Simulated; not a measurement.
Phonons of BaHfO3 (cubic perovskite) at Γ, X = (0.5, 0.0, 0.0), M = (0.5, 0.5, 0.0), R = (0.5, 0.5, 0.5).

BaHfO₃ (cubic perovskite)

```
BaHfO3
1.0
    4.12114     0.00000     0.00000
    0.00000     4.12114     0.00000
    0.00000     0.00000     4.12114
Ba Hf O
1 1 3
Cartesian
  2.06057   2.06057   2.06057
  0.00000   0.00000   0.00000
  0.00000   2.06057   0.00000
  2.06057   0.00000   0.00000
  0.00000   0.00000   2.06057
```

Computed with LDA (plane waves to 420 eV, PAW, scalar-relativistic). DFPT wavenumbers on a 6×6×6 k mesh, in cm⁻¹; i marks imaginary ones, q is in fractions of the reciprocal vectors of the cell shown, and the three acoustic modes at Γ are left out. The non-analytic (LO-TO) term is not included, so polar modes at Γ have their transverse values. The program warned that its band solver left a few bands short of their tolerance. BaHfO3 is run without spin polarisation. BaHfO3 was relaxed with its symmetry unable to fall. Spin-orbit coupling is left out, though Hf is heavy. The relaxation of BaHfO3 began in P4mm and ended in this group.

| q | wavenumbers (cm⁻¹) |
|---|---|
| Γ | 104 (×3), 184 (×3), 190 (×3), 545 (×3) |
| X = (0.5, 0.0, 0.0) | 85 (×2), 94 (×2), 139, 184, 202 (×2), 234, 267 (×2), 396, 534 (×2), 760 |
| M = (0.5, 0.5, 0.0) | 72, 85, 85 (×2), 108, 186 (×2), 280 (×2), 294 (×2), 411, 521, 613, 807 |
| R = (0.5, 0.5, 0.5) | 47i (×3), 105 (×3), 224 (×3), 368 (×3), 603 (×2), 835 |

The structure is unstable at this level: the lowest mode is 47i cm⁻¹ at R = (0.5, 0.5, 0.5). BaHfO3 is cubic at room temperature. That doesn't by itself make the imaginary mode a miss of this level: harmonic phonons leave out the anharmonic effect of zero-point and thermal motion, which can stabilise the cubic form.

Highest mode: 835 cm⁻¹ at R = (0.5, 0.5, 0.5).
